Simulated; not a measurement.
Level of theory: DFT, PBEsol, scalar-relativistic, collinear spin; plane waves to 420 eV with PAW datasets, Γ-centred 10×10×8 mesh, 0.05 eV Gaussian smearing; PAW files: the program's generated set soft_2.

A crystal of composition XRuSi, relaxed at this level of theory, gives this pattern between 10° and 80°.

Cu Kα1 powder pattern (kinematic, no thermal factors).
```
2θ (°)  relative intensity
 22.39                   5
 25.11                  36
 33.89                 100
 44.23                  34
 45.70                  10
 50.13                   4
 51.54                   6
 52.85                  10
 56.87                  23
 65.49                  21
 70.22                   5
 71.31                   4
 74.75                  21
 76.88                  10
```

Which lattice and cell does the pattern come from?

Hexagonal, space group P-6m2 (No. 187), a = 4.092 Å, b = 4.092 Å, c = 3.967 Å, α = 90.00°, β = 90.00°, γ = 120.00°. The line positions fix the lattice at most, not the space group, and lines under 1 % of the strongest aren't listed; this is the group of the computed cell.

A compound XRuSi has these computed properties.

```json
{
  "Band gap": "zero (metallic)",
  "Density of states at the Fermi level": "about 0.7 states/(eV·atom)",
  "Magnetic state": "ferromagnetic (the only order tried)",
  "Site spin moments": "X 6.61 μB",
  "Spin moment of the cell": "6.80 μB",
  "f electrons (orthogonalised atomic orbitals)": "X 7.21"
}
```

Sites: X on 1a, Ru on 1f, Si on 1d.

Which element is X?
A. Pa
B. Cm
C. Ra
D. Th

B. X is Cm, so the compound is CmRuSi.

This is a trial structure made by placing the elements on a prototype's sites, so it needn't be the stable form.

Without a U the 5f levels of Cm lie too near the Fermi level, so their share of the states there, and what hangs on it, is overstated. For elements this heavy, spin–orbit coupling would shift levels and gaps; it isn't included here. The run wasn't fully tested for a lower electronic state. Site moments are of spin, integrated over atomic spheres. Only parallel moments were tried, so the real magnetic order may be another.

A run of the calculation behind this (3 atoms in its input, 2 SCF iterations) took 29 s on 4 threads (processor not recorded). The program was a development build.
